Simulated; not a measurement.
### Question
Each is relaxed and computed with PBE (plane waves, PAW). Which is the only metal?
A) ZnIn2O4, I-4 (In on 2b, In on 2d, Zn on 2a, O on 8g)
B) AlZnInO4, R3m (Pearson symbol hR7)
C) InSb, P3_221 (In on 3a, Sb on 3b)
D) ZnInGaO4, R3m (Pearson symbol hR7)

### Answer
C, InSb, P3_221 (In on 3a, Sb on 3b). InSb: metal; AlZnInO4: gap 1.77 eV; ZnInGaO4: gap 1.11 eV (direct); ZnIn2O4: gap 0.88 eV (direct). Constructed cells (a structure type filled with these elements, in neither database checked): AlZnInO4, R3m (Pearson symbol hR7); ZnIn2O4, I-4 (In on 2b, In on 2d, Zn on 2a, O on 8g). Typed or built starts, not in the databases checked: InSb, P3_221 (In on 3a, Sb on 3b). Not the usual ambient phase: InSb, P3_221 (In on 3a, Sb on 3b). All cells were relaxed under the symmetry of their starts (and spin orders); stability against distortions was not tested throughout. Spin–orbit coupling is left out wherever it is not named.

Potentials: the earlier of the program's two PAW sets.
